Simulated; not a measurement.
Input:

Input:
```yaml
crystal:
  lattice:
    - [3.4664286304, 0.0, 0.0]
    - [0.0, 3.4664286304, 0.0]
    - [0.0, 0.0, 3.4664286304]
  atoms:
    - { symbol: Si, position: [0.0, 0.0, 0.0] }
    - { symbol: Ni, position: [0.0, 0.5, 0.5] }
    - { symbol: Ni, position: [0.5, 0.0, 0.5] }
    - { symbol: Ni, position: [0.5, 0.5, 0.0] }
kpoints:
  mp_grid: { grid: [12, 12, 12] }
hamiltonian:
  xc: r2scan
  pseudopotentials: { paw: { folder: ./paw }, kind: paw }
scf:
  occupations: { method: gaussian, width: 0.05 }
relax:
  f_tol: 0.01
  max_steps: 60
  cell: { stress_tol: 0.03 }
output: { eigenvalues: true }
```

Output (shortened):

```
Pseudopotential: Si, paw, valence charge 4
Pseudopotential: Ni, paw, valence charge 18
Functional definition: r2SCAN
Crystal: 4 atoms, lattice volume = 41.653 Å³
Basis set: ecut = 500 eV, 1021 PW (Γ), exchange–correlation on 108×108×108 points (64 copies of the dense FFT grid, shifted against one another)
Bands: 35, of which v1, the nominal top of the filled ones, is band 29 counted from 1 (28 counted from 0)
Symmetry: 48 space group operations
Space group: Pm-3m (ITA 221), of the structure as read, at distance tolerance 3.5e-5 Å
k-points: 84 of 1728
SCF iter   1: F=—  HF=-18177.142375 eV  |F-HF|=—  |Δ(HF+E_count)|=         —  Δρ=9.45e-2  dr2=3.67e0  dr2_τ=1.99e-1  ethr=3.10e-3  ⟨swp⟩=5.4  Hψ=12145  notcnv=0
preconditioner: auto → Kerker (q_TF=auto, 2.883 Å⁻¹)
SCF iter   2: F=—  HF=-18176.967559 eV  |F-HF|=—  |Δ(HF+E_count)|=   1.75e-1  Δρ=5.73e-2  dr2=7.14e-1  dr2_τ=1.63e-2  ethr=3.10e-3  ⟨swp⟩=3.6  Hψ=6312  notcnv=0  defer=111
SCF iter   3: F=—  HF=-18176.784878 eV  |F-HF|=—  |Δ(HF+E_count)|=   1.83e-1  Δρ=2.65e-2  dr2=4.69e-1  dr2_τ=2.72e-3  ethr=1.23e-3  ⟨swp⟩=3.3  Hψ=5754  notcnv=0  defer=109
SCF iter   4: F=—  HF=-18176.695458 eV  |F-HF|=—  |Δ(HF+E_count)|=   8.94e-2  Δρ=1.06e-2  dr2=7.19e-2  dr2_τ=2.46e-4  ethr=8.09e-4  ⟨swp⟩=2.4  Hψ=4058  notcnv=0  defer=109
SCF iter   5: F=—  HF=-18176.675713 eV  |F-HF|=—  |Δ(HF+E_count)|=   1.97e-2  Δρ=3.09e-3  dr2=4.34e-3  dr2_τ=1.33e-4  ethr=1.24e-4  ⟨swp⟩=2.9  Hψ=5365  notcnv=0  defer=107
SCF iter   6: F=—  HF=-18176.674069 eV  |F-HF|=—  |Δ(HF+E_count)|=   1.64e-3  Δρ=1.45e-3  dr2=5.68e-4  dr2_τ=3.64e-6  ethr=7.49e-6  ⟨swp⟩=2.0  Hψ=4964  notcnv=0  defer=107
SCF iter   7: F=—  HF=-18176.674176 eV  |F-HF|=—  |Δ(HF+E_count)|=   1.07e-4  Δρ=1.46e-4  dr2=9.47e-6  dr2_τ=3.11e-7  ethr=9.79e-7  ⟨swp⟩=2.2  Hψ=4564  notcnv=0  defer=107
SCF iter   8: F=—  HF=-18176.674164 eV  |F-HF|=—  |Δ(HF+E_count)|=   1.19e-5  Δρ=7.25e-5  dr2=2.05e-6  dr2_τ=1.36e-8  ethr=1.63e-8  ⟨swp⟩=2.0  Hψ=4726  notcnv=0  defer=107
SCF iter  10: F=-18176.674164 eV  HF=-18176.674165 eV  |F-HF|=9.39e-9  |Δ(HF+E_count)|=   8.87e-9  Δρ=6.73e-6  dr2=1.27e-8  dr2_τ=5.24e-11  ethr=1.72e-10  ⟨swp⟩=10.0  Hψ=13236  notcnv=0
SCF 1 converged in 10 iterations: F = -18176.674164 eV  dr2 = 1.27e-8
relax step   1: F+E_penalty+E_count = -18176.67416450 eV  Δ(F+E_penalty+E_count) = +0.000e0 eV  max|allowed force component| = 0.0 eV/Å  Δτ_max = 0.0000 Å  P = +0.005 GPa  Ω = 41.653 Å³  (10 SCF iters, dr2 threshold 1.00e-7 eV, accepted)
Crystal: 4 atoms, lattice volume = 41.653 Å³
iter 1 solved again at ethr=8.59e-8 eV; its pass at ethr=3.10e-3 eV (dr2=4.98e-5 eV) is discarded
SCF iter   1: F=—  HF=-18176.674158 eV  |F-HF|=—  |Δ(HF+E_count)|=         —  Δρ=7.61e-6  dr2=1.58e-8  dr2_τ=5.10e-11  ethr=8.59e-8  ⟨swp⟩=3.6  Hψ=20743  notcnv=0
preconditioner: auto → Kerker (q_TF=auto, 2.883 Å⁻¹)
SCF iter   2: F=—  HF=-18176.674165 eV  |F-HF|=—  |Δ(HF+E_count)|=   6.47e-6  Δρ=5.40e-6  dr2=5.21e-9  dr2_τ=1.88e-10  ethr=2.72e-11  ⟨swp⟩=3.2  Hψ=7496  notcnv=0
SCF iter   3: F=—  HF=-18176.674165 eV  |F-HF|=—  |Δ(HF+E_count)|=   1.31e-9  Δρ=1.37e-6  dr2=5.97e-10  dr2_τ=1.24e-11  ethr=8.99e-12  ⟨swp⟩=2.2  Hψ=4470  notcnv=0
SCF iter   4: F=—  HF=-18176.674165 eV  |F-HF|=—  |Δ(HF+E_count)|=  7.64e-11  Δρ=3.29e-7  dr2=3.18e-11  dr2_τ=3.10e-12  ethr=1.03e-12  ⟨swp⟩=2.1  Hψ=4336  notcnv=0
SCF iter   5: F=—  HF=-18176.674165 eV  |F-HF|=—  |Δ(HF+E_count)|=  3.64e-11  Δρ=6.89e-7  dr2=1.04e-10  dr2_τ=1.53e-12  ethr=1.00e-12  ⟨swp⟩=7.1  Hψ=16131  notcnv=0
SCF iter   6: F=-18176.674165 eV  HF=-18176.674165 eV  |F-HF|=3.64e-12  |Δ(HF+E_count)|=  1.46e-11  Δρ=3.62e-8  dr2=4.07e-13  dr2_τ=1.20e-14  ethr=1.00e-12  ⟨swp⟩=5.2  Hψ=15479  notcnv=0
SCF 2 converged in 6 iterations: F = -18176.674165 eV  dr2 = 4.07e-13
relax step   2: F+E_penalty+E_count = -18176.67416451 eV  Δ(F+E_penalty+E_count) = -8.014e-9 eV  max|allowed force component| = 0.0 eV/Å  Δτ_max = 0.0000 Å  P = +0.005 GPa  Ω = 41.653 Å³  stress off target by 4.53e-3 GPa  SCF on the basis re-selected at this …
basis re-selected at this cell: Δ(F+E_penalty+E_count) = -8.014e-9 eV, ΔP = -0.001 GPa vs the last step
the relaxation is at rest under the 48 symmetry operations that the run kept from its start: a minimum is not shown …
SCF converged after 6 iterations
Free energy (F): -18176.674165 eV
Harris-Foulkes:  -18176.674165 eV  (|F-HF|=3.64e-12)
Internal energy: -18176.670756 eV  (E = F + TS)
E sigma→0 (E₀):  -18176.672460 eV
Entropy (-TS):   -0.003408 eV (-0.852 meV/atom)
Fermi energy:    17.891308 eV
--- Per-component energies (eV) ---
  E_band       = -893.399856
  E_kinetic    = 1070.531359
  E_local      = -9387.247926  (includes V_loc(G=0)·N_el)
  E_nonlocal   = -322.030169
  E_hartree    = 5072.843425
  E_xc         = -383.753488
  E_vxc        = -540.030507  (∫ρ·V_xc dr)
  E_paw        = -5528.912039  (= ΣΔE_a)
  E_vpaw       = -1895.629570  (= ΣTr[D̂ρ^β])
  E_aug_tail   = 0.001548  (compensation charges beyond the density's cutoff)
  E_vtau       = 35.318604  (kinetic-family band-sum trace: ∫τ·v_τ [+ j·A + Jᵃ·Aᵃ] dr)
  E_ewald      = -8697.126830
  E_core_change = -0.976635  (= ΣΔE_core)
  E_smearing   = -0.003408  (= −TS)
  E_closure    = 0.000000  (closes the sum)
  Σ components = -18176.674165   (vs F -18176.674165, Δ=0.00e0)
  [band-id]    e_kinetic+e_local+e_nonlocal+2·e_hartree+e_vxc+e_vpaw+e_augmentation_tail+e_vtau = -893.399811   (vs E_band -893.399856, Δ=4.52e-5)
--- Forces (eV/Å), atoms counted from 1 ---
  atom   1  Si     0.00000000     0.00000000     0.00000000
  atom   2  Ni     0.00000000     0.00000000     0.00000000
  atom   3  Ni     0.00000000     0.00000000     0.00000000
  atom   4  Ni     0.00000000     0.00000000     0.00000000
  max |Σ_I F_I| component: 0.0 eV/Å
--- Stress (GPa, compression-positive) ---
        0.004528       0.000000       0.000000
        0.000000       0.004528       0.000000
        0.000000       0.000000       0.004528
  P = ⅓ Tr σ = 0.0045 GPa (0.045 kbar)
--- Band table (eV; the first three rows and the last of 84) ---
  k-point 0: bands = ["-89.0295", "-88.9874", "-88.9874", "-48.0109", "-48.0109", "-48.0109", "-47.9401", "-47.9401", "-47.9401", "-47.7702", "-47.7702", "-47.7702", "5.0518", "12.5312", "13.4359", "13.4359", "14.0325", "14.0325", "14.0325", "16.2069", …
  k-point 1: bands = ["-89.0289", "-88.9880", "-88.9874", "-48.0094", "-48.0094", "-48.0088", "-47.9406", "-47.9406", "-47.9402", "-47.7727", "-47.7713", "-47.7713", "5.1399", "12.5523", "13.3063", "13.4986", "14.0226", "14.0226", "14.0592", "16.0078", …
  k-point 2: bands = ["-89.0270", "-88.9898", "-88.9874", "-48.0048", "-48.0048", "-48.0026", "-47.9421", "-47.9421", "-47.9406", "-47.7798", "-47.7743", "-47.7743", "5.4007", "12.4521", "13.0429", "13.6795", "13.9885", "13.9885", "14.1361", "15.7286", …
  k-point 83: bands = ["-89.0012", "-89.0012", "-89.0012", "-48.0356", "-48.0356", "-48.0356", "-47.9698", "-47.8772", "-47.8772", "-47.8772", "-47.7360", "-47.7360", "9.1863", "13.2680", "13.2680", "13.2680", "13.7350", "13.7350", "13.7350", "15.4952", …
--- Relaxed structure (1 steps of the walk, 1 accepted, 1 SCFs on fresh bases) ---
  F+E_penalty+E_count = -18176.67416451 eV   max|allowed force component| = 0.0 eV/Å   (the final SCF, on the basis selected at the relaxed cell)
  cell:  # Å, volume = 41.6530 Å³
    - [3.4664286304, 0.0, 0.0]
    - [0.0, 3.4664286304, 0.0]
    - [0.0, 0.0, 3.4664286304]
  atoms:
    - { symbol: Si, position: [0.0, 0.0, 0.0] }
    - { symbol: Ni, position: [0.0, 0.5, 0.5] }
    - { symbol: Ni, position: [0.5, 0.0, 0.5] }
    - { symbol: Ni, position: [0.5, 0.5, 0.0] }
```

Cost: roughly 30 core-seconds on shared cores.

Symmetry was held in the r²SCAN relaxation. No spin polarisation was allowed.

Potentials: the earlier of the program's two PAW sets. The files were generated under PBE; for other functionals the program regenerates the frozen cores, and for LDA and PBEsol the local potential too.

The program is a plane-wave DFT code.
